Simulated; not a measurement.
With DFT-r²SCAN with PAW potentials, Al$_{2}$ZnTe$_{4}$ in the tetragonal phase (I-4; Al on 2d, Al on 2b, Zn on 2a, Te on 8g) relaxes to a = 6.043 Å, c = 11.904 Å. Al on 2d has 4 nearest neighbours from 2.64 Å (tetrahedral); Al on 2b has 4 nearest neighbours from 2.64 Å (tetrahedral); Zn has 4 nearest neighbours from 2.67 Å (tetrahedral); Te has 3 nearest neighbours from 2.64 Å (trigonal pyramidal). Its formation energy from the elements is -0.58 eV/atom, with no fitted shifts.

The Kohn–Sham gap is 2.15 eV (indirect). The valence maximum lies at Γ and the conduction minimum at M. Electrons at the band edge weigh 0.23, 0.46, 0.46 mₑ (principal values).

An equation-of-state fit gives a bulk modulus of 34.8 GPa. Bader charges are Al +1.98, Zn +0.60, Te -1.14 e.

The first step of the workflow began from a Materials Project structure, measured or hypothetical; the Crystallography Open Database files this formula in space group No. 82, but the cells were not matched. Whether it is the stable phase at ambient conditions was not checked. The cell was relaxed with r²SCAN under the symmetry of its start; its stability against distortions is not shown here. The references are the lowest solids computed at this level, not always the standard phases. Spin–orbit coupling is left out wherever it is not named.

Potentials: the later of the program's two PAW sets.
